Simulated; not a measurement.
Au2Ir:
```
CELL_PARAMETERS angstrom
      4.62070     0.00000     0.00000
     -2.31035     4.00165     0.00000
      0.00000     0.00000    26.00000
ATOMIC_POSITIONS crystal
  Au 0.33333 0.66667 0.50000
  Au 0.66667 0.33333 0.50000
  Ir 0.00000 0.00000 0.50000
```
Free-standing layer in the xy plane with vacuum along z and no interaction between images.

Relaxed with PBE. Special points in fractions of this cell's reciprocal vectors: Γ (0.000, 0.000, 0.000); M (0.500, 0.000, 0.000); K (0.333, 0.333, 0.000).

### Question
List the band energies nearest the Fermi level at these points for the unnamed program at the PBE with spin–orbit coupling level (PAW).

### Answer
In eV from the Fermi level; about four levels below and three above (degenerate sets whole), none deeper than 8.9 eV; points with the same levels are listed once.

```json
[
 {"k": "Γ", "below": "-0.74 -0.74 -0.01 -0.01", "above": "0.12 0.12 1.11 1.11"},
 {"k": "M", "below": "-0.52 -0.52 -0.07 -0.07", "above": "0.19 0.19 0.64 0.64"},
 {"k": "K", "below": "-0.68 -0.68 -0.07 -0.07", "above": "0.00 0.00 0.19 0.19"}
]
```

Space group P6/mmm. The layer was typed in or built on a layer type; whether it exists free-standing was not checked. It is flat by the symmetry kept. The cell was relaxed with PBE under the symmetry of its start; its stability against distortions is not shown here. No spin polarisation was allowed.

Potentials: the later of the program's two PAW sets.
